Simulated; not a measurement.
A run. Input:

Input:
```yaml
crystal:
  lattice:
    - [3.6503095459, 0.0, 0.0]
    - [-1.8251547729, 3.1612607984, 0.0]
    - [0.0, 0.0, 6.0190125536]
  atoms:
    - { symbol: Be, position: [0.3333333333, 0.6666666667, 0.9994942757] }
    - { symbol: Se, position: [0.6666666667, 0.3333333333, 0.1255057243] }
    - { symbol: Be, position: [0.6666666667, 0.3333333333, 0.4994942757] }
    - { symbol: Se, position: [0.3333333333, 0.6666666667, 0.6255057243] }
kpoints:
  mp_grid: { grid: [9, 9, 5] }
  band_path:
    path:
      - [[0.0, 0.0, 0.0], [0.5, 0.0, 0.0], [0.3333333333, 0.3333333333, 0.0], [0.0, 0.0, 0.0], [0.0, 0.0, 0.5], [0.5, 0.0, 0.5], [0.3333333333, 0.3333333333, 0.5], [0.0, 0.0, 0.5]]  # Γ-M-K-Γ-A-L-H-A
      - [[0.5, 0.0, 0.5], [0.5, 0.0, 0.0]]  # L-M
      - [[0.3333333333, 0.3333333333, 0.5], [0.3333333333, 0.3333333333, 0.0]]  # H-K
      - [VBM, CBM]
    npoints: 12
basis: { xc_grid: 2 }
hamiltonian:
  xc: pbe
  pseudopotentials: { paw: { folder: ./paw }, kind: paw }
scf:
  n_extra_bands: 8
  convergence: { dr2_threshold: 0.0000000001 }
  occupations: { method: fixed }
checkpoint: { write: static.run }
output:
  forces: true
  stress: true
  eigenvalues: true
  cutoff_correction: 700 eV
  dos:
    e_range: [-15.0, 12.0]
    de: 0.05
    nscf_kmesh: { grid: [13, 13, 7] }
    projected: { site_lists: { cell: [Be, Se] } }
```

Output (shortened):

```
Pseudopotential: Be, paw, valence charge 2
Pseudopotential: Se, paw, valence charge 16
Functional definition: PBE
Crystal: 4 atoms, lattice volume = 69.457 Å³
Basis set: ecut = 420 eV, 1341 PW (Γ), exchange–correlation on 50×50×90 points (8 copies of the dense FFT grid, shifted against one another)
Bands: 26, of which v1, the nominal top of the filled ones, is band 18 counted from 1 (17 counted from 0)
Symmetry: 12 space group operations
Space group: P63mc (ITA 186), of the structure as read, at distance tolerance 4.1e-5 Å
k-points: 36 of 405 (time reversal used)
SCF iter   1: F=—  HF=-11127.062445 eV  |F-HF|=—  |Δ(HF+E_count)|=         —  Δρ=3.64e-2  dr2=8.47e-1  ethr=3.10e-3  ⟨swp⟩=5.4  Hψ=3722  notcnv=0  defer=171
preconditioner: auto → Resta (q_TF=auto, 2.445 Å⁻¹)
SCF iter   2: F=—  HF=-11126.925895 eV  |F-HF|=—  |Δ(HF+E_count)|=   1.37e-1  Δρ=2.09e-2  dr2=3.06e-1  ethr=2.35e-3  ⟨swp⟩=2.0  Hψ=1286  notcnv=0  defer=212
SCF iter   3: F=—  HF=-11126.868869 eV  |F-HF|=—  |Δ(HF+E_count)|=   5.70e-2  Δρ=2.53e-3  dr2=6.22e-3  ethr=8.50e-4  ⟨swp⟩=2.1  Hψ=1121  notcnv=0  defer=214
SCF iter   4: F=—  HF=-11126.867664 eV  |F-HF|=—  |Δ(HF+E_count)|=   1.20e-3  Δρ=1.59e-3  dr2=1.35e-3  ethr=1.73e-5  ⟨swp⟩=2.0  Hψ=1574  notcnv=0  defer=214
SCF iter   5: F=—  HF=-11126.869640 eV  |F-HF|=—  |Δ(HF+E_count)|=   1.98e-3  Δρ=2.62e-4  dr2=7.14e-5  ethr=3.74e-6  ⟨swp⟩=2.1  Hψ=1211  notcnv=0  defer=214
SCF iter   6: F=—  HF=-11126.869733 eV  |F-HF|=—  |Δ(HF+E_count)|=   9.29e-5  Δρ=6.52e-5  dr2=2.53e-6  ethr=1.98e-7  ⟨swp⟩=2.0  Hψ=1205  notcnv=0  defer=182
SCF iter   7: F=—  HF=-11126.869742 eV  |F-HF|=—  |Δ(HF+E_count)|=   9.15e-6  Δρ=1.21e-5  dr2=1.09e-7  ethr=7.04e-9  ⟨swp⟩=2.0  Hψ=1218  notcnv=0  defer=84
SCF iter   8: F=—  HF=-11126.869743 eV  |F-HF|=—  |Δ(HF+E_count)|=   3.34e-7  Δρ=2.33e-6  dr2=3.61e-9  ethr=3.02e-10  ⟨swp⟩=2.9  Hψ=1475  notcnv=0  defer=87
SCF iter   9: F=-11126.869743 eV  HF=-11126.869743 eV  |F-HF|=8.73e-11  |Δ(HF+E_count)|=   8.27e-9  Δρ=3.47e-7  dr2=8.81e-11  ethr=1.00e-12  ⟨swp⟩=8.3  Hψ=5978  notcnv=0
SCF 1 converged in 9 iterations: F = -11126.869743 eV  dr2 = 8.81e-11
NSCF: frozen V_eff on 28 k-points
NSCF: frozen V_eff on 28 k-points
NSCF: frozen V_eff on 28 k-points
NSCF: frozen V_eff on 28 k-points
NSCF: frozen V_eff on 7 k-points
NSCF: frozen V_eff on 12 k-points
NSCF: frozen V_eff on 19 k-points
NSCF: frozen V_eff on 5 k-points
NSCF: frozen V_eff on 11 k-points
NSCF: frozen V_eff on 2 k-points
NSCF: frozen V_eff on 8 k-points
NSCF: frozen V_eff on 2 k-points
NSCF: frozen V_eff on 8 k-points
NSCF: frozen V_eff on 8 k-points
NSCF: frozen V_eff on 124 k-points
NSCF: frozen V_eff on 84 k-points
SCF converged after 9 iterations
Free energy (F): -11126.869743 eV
Harris-Foulkes:  -11126.869743 eV  (|F-HF|=8.73e-11)
Internal energy: -11126.869743 eV  (E = F + TS)
E sigma→0 (E₀):  -11126.869743 eV
Estimated correction to a cutoff of 700 eV: -0.001064 eV
Fermi energy:    6.507858 eV
--- Per-component energies (eV) ---
  E_band       = -785.179110
  E_kinetic    = 262.392147
  E_local      = -5541.453960  (includes V_loc(G=0)·N_el)
  E_nonlocal   = -701.900315
  E_hartree    = 2898.351883
  E_xc         = -211.043778
  E_vxc        = -222.275249  (∫ρ·V_xc dr)
  E_paw        = -4377.549123  (= ΣΔE_a)
  E_vpaw       = -378.644590  (= ΣTr[D̂ρ^β])
  E_aug_tail   = -0.000652  (compensation charges beyond the density's cutoff)
  E_ewald      = -3455.665946
  E_smearing   =  0.000000  (= −TS)
  E_closure    = 0.000000  (closes the sum)
  Σ components = -11126.869743   (vs F -11126.869743, Δ=0.00e0)
  [band-id]    e_kinetic+e_local+e_nonlocal+2·e_hartree+e_vxc+e_vpaw+e_augmentation_tail = -785.178851   (vs E_band -785.179110, Δ=2.58e-4)
--- Forces (eV/Å), atoms counted from 1 ---
  atom   1  Be     0.00000000     0.00000000    -0.00284009
  atom   2  Se     0.00000000     0.00000000     0.00284247
  atom   3  Be     0.00000000     0.00000000    -0.00284009
  atom   4  Se     0.00000000     0.00000000     0.00284247
  max |Σ_I F_I| component: 4.76e-6 eV/Å
--- Stress (GPa, compression-positive) ---
        0.008418       0.000000       0.000000
        0.000000       0.008418       0.000000
        0.000000       0.000000      -0.004905
  P = ⅓ Tr σ = 0.0040 GPa (0.040 kbar)
--- Band table (eV; the first three rows and the last of 36) ---
  k-point 0: bands = ["-40.2397", "-40.2392", "-40.2371", "-40.2371", "-40.2366", "-40.2366", "-40.2320", "-40.2320", "-40.2316", "-40.2316", "-7.2578", "-5.9847", "0.8270", "5.3578", "5.3578", "6.3505", "6.5079", "6.5079", "10.4702", "10.6714", "11.3066", …
  k-point 1: bands = ["-40.2396", "-40.2392", "-40.2371", "-40.2371", "-40.2366", "-40.2366", "-40.2319", "-40.2319", "-40.2317", "-40.2317", "-7.1633", "-6.1462", "1.2368", "5.4484", "5.4484", "5.4691", "6.3721", "6.3721", "10.5403", "11.1609", "11.4498", …
  k-point 2: bands = ["-40.2395", "-40.2394", "-40.2370", "-40.2370", "-40.2368", "-40.2368", "-40.2318", "-40.2318", "-40.2317", "-40.2317", "-6.8962", "-6.5150", "2.3336", "3.8554", "5.7006", "5.7006", "6.0495", "6.0495", "10.7409", "11.0248", "11.8469", …
  k-point 35: bands = ["-40.2388", "-40.2388", "-40.2368", "-40.2366", "-40.2366", "-40.2365", "-40.2315", "-40.2315", "-40.2315", "-40.2314", "-5.6054", "-5.6054", "1.6675", "1.6675", "2.3269", "2.8513", "4.7723", "4.7723", "11.2482", "11.2482", "11.7737", …
```

Cost: roughly 29 core-seconds on shared cores.

Space group P6_3mc (wurtzite). The start of the workflow was typed in or built on a structure type; neither database checked (COD, Materials Project) lists it. COD files the formula under space group No. 216, so this cell is another polymorph or a model. Whether it is the stable phase at ambient conditions was not checked. The PBE relaxation kept the symmetry of its start; whether a distortion lowers the energy is not shown. Scalar-relativistic: spin–orbit coupling is off unless named, which matters more the heavier the elements.

Potentials: the earlier of the program's two PAW sets.

The program is a plane-wave DFT code.
